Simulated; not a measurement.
## Co$_{2}$WS$_{4}$ as a free-standing sheet: computed properties

Co2WS4:
```xyz
7
Lattice="5.3640 0.0000 0.0000 0.0000 5.3640 0.0000 0.0000 0.0000 31.0000" Properties=species:S:1:pos:R:3 pbc="T T F"
W      0.0000     0.0000    15.5000
Co     0.0000     2.6820    15.5000
Co     2.6820     0.0000    15.5000
S      4.0104     1.3535    16.6976
S      1.3535     4.0104    16.6976
S      1.3535     1.3535    14.3024
S      4.0104     4.0104    14.3024
```
The run is spin-polarised; directions of the spins, atom by atom: 0 ↑ ↓ 0 0 0 0.
Free-standing layer in the xy plane with vacuum along z and no interaction between images.

Method: plane-wave PAW PBE. Lattice and atoms are relaxed at this level; other levels are named.

### Structure

In-plane lattice: a = 5.364 Å
Distance between the outermost nuclei: 2.40 Å

### Electronic structure

* **Electronic character**: metallic
* **Work function**: 4.92 eV

### Magnetism

- Magnetic order = antiferromagnetic
- Net moment = 0.00 μB per atom

Space group P-42m (Cu2WS4-type). The layer was typed in or built on a layer type; whether it exists free-standing was not checked. Symmetry was held in the PBE relaxation, as lowered by the spin order; whether a distortion lowers the energy is not shown. The final state is antiferromagnetic, chosen from 3 collinear starts compared on coarse meshes (ties went to the first, and starts can fall back to one state), not a proven ground state. The program gave a warning on the electronic state, which may not be the lowest. No Hubbard U is applied. The compound may be a true metal, but semilocal functionals without U, or a wrong spin order, can also close a gap. Spin–orbit coupling is left out wherever it is not named.

Potentials: the later of the program's two PAW sets.
